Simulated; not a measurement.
Relaxed-ion elastic tensor of AsRu (CsCl type, Pm-3m) in GPa (Voigt order), plane-wave PAW PBEsol; density 10.40 g/cm³, 14.05 Å³ per atom.

```
     1    2    3    4    5    6
-  ---  ---  ---  ---  ---  ---
1  300  180  180  0.0  0.0  0.0
2  180  300  180  0.0  0.0  0.0
3  180  180  300  0.0  0.0  0.0
4  0.0  0.0  0.0  102  0.0  0.0
5  0.0  0.0  0.0  0.0  102  0.0
6  0.0  0.0  0.0  0.0  0.0  102
```

Problem. Is the crystal mechanically stable?

Solution. Yes: the smallest eigenvalue of C is 102 GPa.

Problem. Work out the Voigt, Reuss and Hill averages.

Solution. K_V = 220, K_R = 220, K_H = 220; G_V = 85.3, G_R = 79.6, G_H = 82.4 GPa.

Problem. Give Young's modulus, Poisson's ratio, Pugh's ratio and the universal anisotropy index.

Solution. E = 9KG/(3K + G) = 220 GPa; ν = 0.33; K/G = 2.67 (ductile by the Pugh limit of 1.75); A_U = 5G_V/G_R + K_V/K_R − 6 = 0.36.

Problem. Estimate the sound speeds and the Debye temperature.

Solution. v_l = √((K + 4G/3)/ρ) = 5630 m/s, v_t = √(G/ρ) = 2810 m/s, mean 3160 m/s; Θ = (h/k)(3n/4πV)^(1/3) v_m = 390 K.

Problem. Give the Zener ratio and Young's modulus along [100], [110] and [111].

Solution. A = 2C44/(C11 − C12) = 1.71; 1/E = S11 − 2(S11 − S12 − S44/2)Γ with Γ = 0, 1/4, 1/3 gives 164, 230, 266 GPa.

Problem. Solve the Christoffel equation for the three sound speeds along [100], [110], [111].

Solution. Eigenvalues of C_ijkl n_j n_l equal ρv². In km/s, slowest first: [100] 3.14, 3.14, 5.37; [110] 2.40, 3.14, 5.74; [111] 2.67, 2.67, 5.85.

The cell is a constructed one: a structure type filled with these elements; neither database checked (COD, Materials Project) lists it. Whether it is the stable phase at ambient conditions was not checked. The cell was relaxed with PBEsol under the symmetry of its start; of distortions, only those at the zone centre were tested. No spin polarisation was allowed. As this level gives no gap, shear constants depend on the k-mesh and smearing (Fermi–Dirac, 0.1 eV here).

Potentials: the earlier of the program's two PAW sets. The files were generated under PBE; for other functionals the program regenerates the frozen cores, and for LDA and PBEsol the local potential too.
